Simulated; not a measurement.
Here is the system:

YbNi$_{2}$P$_{2}$:
```cif
data_Ni4P4Yb2
_chemical_formula_sum 'Yb2 P4 Ni4'
_space_group_name_H-M_alt 'I4/mmm'
_space_group_IT_number 139
_space_group_name_Hall '-I 4 2'
_cell_length_a 3.79896
_cell_length_b 3.79896
_cell_length_c 9.29775
_cell_angle_alpha 90.000
_cell_angle_beta 90.000
_cell_angle_gamma 90.000
loop_
_atom_site_label
_atom_site_type_symbol
_atom_site_symmetry_multiplicity
_atom_site_Wyckoff_symbol
_atom_site_fract_x
_atom_site_fract_y
_atom_site_fract_z
_atom_site_occupancy
Yb1 Yb 2 a 0.00000 0.00000 0.00000 1
P1 P 4 e 0.00000 0.00000 0.37823 1
Ni1 Ni 4 d 0.00000 0.50000 0.25000 1
```
(The calculation used a cell of 5 atoms; values per cell refer to that cell.)

This is the PBEsol-relaxed structure.

Q: All from the unnamed program at the PBEsol level (PAW), unless another level is named. Give the electronic character.

A: metallic (no gap).

Q: What about the formation energy from the elements (no fitted shifts)?

A: -1052 meV/atom.

Q: And the density of states at the Fermi level?

A: 0.56 states/eV per atom (mean over ±0.08 eV).

The workflow started from an entry of the Crystallography Open Database (COD). Whether it is the stable phase at ambient conditions was not checked. Symmetry was held in the PBEsol relaxation; its stability against distortions is not shown here. The workflow began spin-polarised and lost its moments. The 4f shell is in the valence. No Hubbard U is applied. The references are the lowest solids computed at this level, not always the standard phases. Scalar-relativistic: spin–orbit coupling is off unless named, which matters more the heavier the elements.

Potentials: the later of the program's two PAW sets.
